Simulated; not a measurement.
AlN (zinc blende), relaxed and computed with several functionals (plane waves, PAW).

```
functional  a (Å)  gap (eV)  B₀ by P(V) fit (GPa)
----------  -----  --------  --------------------
PBE         4.403      3.31                   193
r²SCAN          …         …                     …
HSE06       4.365      4.56                   212
LDA         4.342      3.25                   210
```

Fill in the missing entries.


- r²SCAN, a (Å): 4.370
- r²SCAN, gap (eV): 3.93
- r²SCAN, B₀ by P(V) fit (GPa): 210

All cells were relaxed under the symmetry of their starts (and spin orders); stability against distortions was not tested throughout.

Potentials: the earlier of the program's two PAW sets. The files were generated under PBE; for other functionals the program regenerates the frozen cores, and for LDA and PBEsol the local potential too.

The program is a plane-wave DFT code.
